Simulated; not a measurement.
Geometry optimisation: input, command and trajectory.

```yaml
crystal:
  lattice:
    - [3.1202185947, 0.0, 0.0]
    - [-1.5601092974, 2.7021885684, 0.0]
    - [0.0, 0.0, 8.3005067739]
  atoms:
    - { symbol: Ti, position: [0.3333333333, 0.6666666667, 0.25] }
    - { symbol: Ti, position: [0.6666666667, 0.3333333333, 0.75] }
    - { symbol: Rh, position: [0.3333333333, 0.6666666667, 0.75] }
    - { symbol: Rh, position: [0.6666666667, 0.3333333333, 0.25] }
basis:
  ecutwfc: 420
kpoints:
  mp_grid: { grid: [6, 6, 2] }
hamiltonian:
  xc: pbe
scf:
  occupations: { method: gaussian, width: 0.1 }
  lower_state_search: "off"
output:
  forces: true
  stress: true
  eigenvalues: true
relax:
  adjacent_minimum: "off"
  f_tol: 0.04
  max_steps: 70
  cell: { stress_tol: 0.4 }
```

```bash
dft run input.yaml --threads 1 --pin off --max-ram 2560MiB --backend cpu --events-out ev --progress --plain --runs-dir out
```

All numbers below come from DFT PBE, scalar-relativistic, plane waves, PAW.

Of 20 frames 10 are shown, positions in Å and forces in eV/Å; the SCF threshold varies from step to step. Steps run on the plane waves of an earlier cell, with a Pulay correction in the pressure. The basis is chosen afresh for the last frame, the zero of the energies, and at times for earlier ones too; energy and pressure step there, also at an unchanged geometry. Here that happened at step 15 (-219 meV/atom, 14.6 GPa); the frames before carry an error of that size.

```xyz
4
Lattice="3.1202 0.0000 0.0000 -1.5601 2.7022 0.0000 0.0000 0.0000 8.3005" Properties=species:S:1:pos:R:3:forces:R:3 pbc="T T T" step=1 free_energy_over_end_meV_per_atom=5859.20 pressure_GPa=142.74
Ti    0.0000    1.8015    2.0751    0.0000    0.0000    0.0000
Ti    1.5601    0.9007    6.2254    0.0000    0.0000    0.0000
Rh    0.0000    1.8015    6.2254    0.0000    0.0000    0.0000
Rh    1.5601    0.9007    2.0751    0.0000    0.0000    0.0000
4
Lattice="3.4280 0.0000 0.0000 -1.7140 2.9687 0.0000 0.0000 0.0000 8.2087" Properties=species:S:1:pos:R:3:forces:R:3 pbc="T T T" step=3 free_energy_over_end_meV_per_atom=2626.73 pressure_GPa=54.67
Ti    0.0000    1.9791    2.0522    0.0000    0.0000    0.0000
Ti    1.7140    0.9896    6.1565    0.0000    0.0000    0.0000
Rh    0.0000    1.9791    6.1565    0.0000    0.0000    0.0000
Rh    1.7140    0.9896    2.0522    0.0000    0.0000    0.0000
4
Lattice="3.7297 0.0000 0.0000 -1.8649 3.2300 0.0000 0.0000 0.0000 7.6793" Properties=species:S:1:pos:R:3:forces:R:3 pbc="T T T" step=5 free_energy_over_end_meV_per_atom=1293.56 pressure_GPa=10.30
Ti    0.0000    2.1534    1.9198    0.0000    0.0000    0.0000
Ti    1.8649    1.0767    5.7594    0.0000    0.0000    0.0000
Rh    0.0000    2.1534    5.7594    0.0000    0.0000    0.0000
Rh    1.8649    1.0767    1.9198    0.0000    0.0000    0.0000
4
Lattice="3.8458 0.0000 0.0000 -1.9229 3.3306 0.0000 0.0000 0.0000 6.8661" Properties=species:S:1:pos:R:3:forces:R:3 pbc="T T T" step=7 free_energy_over_end_meV_per_atom=888.85 pressure_GPa=-2.09
Ti    0.0000    2.2204    1.7165    0.0000    0.0000    0.0000
Ti    1.9229    1.1102    5.1496    0.0000    0.0000    0.0000
Rh    0.0000    2.2204    5.1496    0.0000    0.0000    0.0000
Rh    1.9229    1.1102    1.7165    0.0000    0.0000    0.0000
4
Lattice="3.8963 0.0000 0.0000 -1.9481 3.3743 0.0000 0.0000 0.0000 6.0555" Properties=species:S:1:pos:R:3:forces:R:3 pbc="T T T" step=9 free_energy_over_end_meV_per_atom=542.64 pressure_GPa=-4.37
Ti    0.0000    2.2495    1.5139    0.0000    0.0000    0.0000
Ti    1.9481    1.1248    4.5416    0.0000    0.0000    0.0000
Rh    0.0000    2.2495    4.5416    0.0000    0.0000    0.0000
Rh    1.9481    1.1248    1.5139    0.0000    0.0000    0.0000
4
Lattice="3.9488 0.0000 0.0000 -1.9744 3.4198 0.0000 0.0000 0.0000 5.3672" Properties=species:S:1:pos:R:3:forces:R:3 pbc="T T T" step=12 free_energy_over_end_meV_per_atom=392.24 pressure_GPa=-0.71
Ti    0.0000    2.2799    1.3418    0.0000    0.0000    0.0000
Ti    1.9744    1.1399    4.0254    0.0000    0.0000    0.0000
Rh    0.0000    2.2799    4.0254    0.0000    0.0000    0.0000
Rh    1.9744    1.1399    1.3418    0.0000    0.0000    0.0000
4
Lattice="3.9427 0.0000 0.0000 -1.9713 3.4145 0.0000 0.0000 0.0000 5.3765" Properties=species:S:1:pos:R:3:forces:R:3 pbc="T T T" step=14 free_energy_over_end_meV_per_atom=391.99 pressure_GPa=0.00
Ti    0.0000    2.2763    1.3441    0.0000    0.0000    0.0000
Ti    1.9713    1.1382    4.0323    0.0000    0.0000    0.0000
Rh    0.0000    2.2763    4.0323    0.0000    0.0000    0.0000
Rh    1.9713    1.1382    1.3441    0.0000    0.0000    0.0000
4
Lattice="4.0987 0.0000 0.0000 -2.0493 3.5496 0.0000 0.0000 0.0000 5.2119" Properties=species:S:1:pos:R:3:forces:R:3 pbc="T T T" step=16 free_energy_over_end_meV_per_atom=36.67 pressure_GPa=6.61
Ti    0.0000    2.3664    1.3030    0.0000    0.0000    0.0000
Ti    2.0493    1.1832    3.9089    0.0000    0.0000    0.0000
Rh    0.0000    2.3664    3.9089    0.0000    0.0000    0.0000
Rh    2.0493    1.1832    1.3030    0.0000    0.0000    0.0000
4
Lattice="4.2382 0.0000 0.0000 -2.1191 3.6704 0.0000 0.0000 0.0000 5.1630" Properties=species:S:1:pos:R:3:forces:R:3 pbc="T T T" step=18 free_energy_over_end_meV_per_atom=1.55 pressure_GPa=-0.52
Ti    0.0000    2.4469    1.2907    0.0000    0.0000    0.0000
Ti    2.1191    1.2235    3.8722    0.0000    0.0000    0.0000
Rh    0.0000    2.4469    3.8722    0.0000    0.0000    0.0000
Rh    2.1191    1.2235    1.2907    0.0000    0.0000    0.0000
4
Lattice="4.2353 0.0000 0.0000 -2.1176 3.6679 0.0000 0.0000 0.0000 5.1461" Properties=species:S:1:pos:R:3:forces:R:3 pbc="T T T" step=20 free_energy_over_end_meV_per_atom=0.00 pressure_GPa=0.07
Ti    0.0000    2.4453    1.2865    0.0000    0.0000    0.0000
Ti    2.1176    1.2226    3.8596    0.0000    0.0000    0.0000
Rh    0.0000    2.4453    3.8596    0.0000    0.0000    0.0000
Rh    2.1176    1.2226    1.2865    0.0000    0.0000    0.0000
```

The start puts this composition into another compound's structure type, which needn't suit it. At the end the space group is P6_3/mmc (tolerance 0.05 Å).

Time: 43 s on 1 thread of Arm Neoverse V2, with other jobs on the host, peak memory 0.37 GiB.

The k mesh is coarse.